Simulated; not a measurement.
AlPd$_{3}$N (anti-perovskite), relaxed and computed with several functionals (plane waves, PAW).

| functional | a (Å) | ΔH_f (eV/atom) | B₀ by P(V) fit (GPa) |
|---|---|---|---|
| r²SCAN | 4.104 | 0.00 | 183 |
| PBE | 4.131 | 0.04 | 168 |
| PBEsol | 4.077 | -0.04 | 193 |

Typed or built starts, not in the databases checked: AlPd3N, anti-perovskite. Unstable at this level: AlPd3N, anti-perovskite with PBEsol. All cells were relaxed under the symmetry of their starts (and spin orders); stability against distortions was not tested throughout. Rows with no word on spin ran without spin polarisation. Scalar-relativistic: spin–orbit coupling is off unless named, which matters more the heavier the elements.

Potentials: the later of the program's two PAW sets.

The program is a plane-wave DFT code.

Formation energies count from the lowest solids of the elements computed at the same level, not from gases.
